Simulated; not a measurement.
Structure search for ErBRh

The calculation used DFT PBE, scalar-relativistic, plane waves, PAW, and for the lanthanide a 4f-in-core norm-conserving potential. Settings: cutoff 770 eV, Γ-centred meshes spaced at most about 0.3 Å⁻¹, and about 0.25 Å⁻¹ or finer for metals (2π included), Gaussian smearing. No spin polarisation.

The zero of energy is the elements' standard structures at the same level; no fitted shifts are applied.

These are static total energies at zero pressure. The comparison covers the computed candidates alone.

Invented guesses were relaxed alike, and ends that match in structure were merged. ΔE counts from the first row. Coordination counts B atoms around Er and Rh (those within 1.25 times the shortest such distance or 1.15 times the sum of covalent radii, 1.27 where that leaves under three; the shortest distance is added where it exceeds 1.18 times the sum of covalent radii). The ends were matched against large subsets of the Crystallography Open Database and the Materials Project, so a missing match doesn't prove that a structure is unreported.

```
#                            reached from  type and space group  atoms  Å³/atom           coordination  ΔE (meV/atom)  gap on mesh (eV)  in databases
1                  MnNiGe type (P6_3/mmc)    P6_3/mmc (No. 194)      6     16.0             Er 6, Rh 3              0              0.00      no match
2                      SrPPt type (P-6m2)       P-6m2 (No. 187)      3     16.0             Er 6, Rh 3             31              0.00      no match
3  TbCoC type (Pmmm), changed on relaxing      P4/mmm (No. 123)      3     17.3             Er 4, Rh 2            270              0.00      no match
4                     LiHPd type (P4/mmm)      P4/mmm (No. 123)      3     15.8             Er 2, Rh 4            494              0.00      no match
5                     LuCoC type (P4/mmm)      P4/mmm (No. 123)      3     20.0  Er 8 from 3.4 Å, Rh 2            619              0.00      no match
```

The lowest: Space group P6_3/mmc (No. 194), hexagonal, a = 3.664 Å, c = 8.243 Å. Around Er lie 6 B at 2.95 Å, 6 Rh at 2.95 Å, 6 Er at 3.66 Å and 2 Er at 4.12 Å; around B lie 3 Rh at 2.12 Å and 6 Er at 2.95 Å; Rh is surrounded by 3 B at 2.12 Å and 6 Er at 2.95 Å. Its energy over the elements is −0.63 eV/atom. Whether it is stable depends on the other phases of the system, which aren't compared here. An observed structure of this formula, if there is one, may be missing.

```
Er B Rh
1.0
     3.66392    0.00000    0.00000
    -1.83196    3.17305    0.00000
     0.00000    0.00000    8.24317
Er B Rh
2 2 2
Direct
  0.00000 0.00000 0.50000
  0.00000 0.00000 0.00000
  0.66667 0.33333 0.75000
  0.33333 0.66667 0.25000
  0.33333 0.66667 0.75000
  0.66667 0.33333 0.25000
```

The second: Space group P-6m2 (No. 187), hexagonal, a = 3.676 Å, c = 4.112 Å. Around Er lie 6 B at 2.95 Å, 6 Rh at 2.95 Å, 6 Er at 3.68 Å and 2 Er at 4.11 Å; B has 3 Rh at 2.12 Å and 6 Er at 2.95 Å; Rh is surrounded by 3 B at 2.12 Å and 6 Er at 2.95 Å. Counting B atoms around Er and Rh, the first and the second both have Er 6, Rh 3. Cells relaxed within their symmetry can be saddle points.

```
CELL_PARAMETERS angstrom
3.67589 0.00000 0.00000
-1.83794 3.18341 0.00000
0.00000 0.00000 4.11203
ATOMIC_POSITIONS crystal
Er 0.66667 0.33333 0.00000
B 0.00000 0.00000 0.50000
Rh 0.33333 0.66667 0.50000
```

Some candidate types were left out of the draw beforehand, so a known form may be missing.

The lanthanide is trivalent by construction, without f bands, f moments or other valences. The reference runs of the other elements, and any phases without the lanthanide, used 420 eV, which shifts energies against them by under 10 meV/atom. The lanthanide's reference is the lowest of its hcp, dhcp and fcc cells.
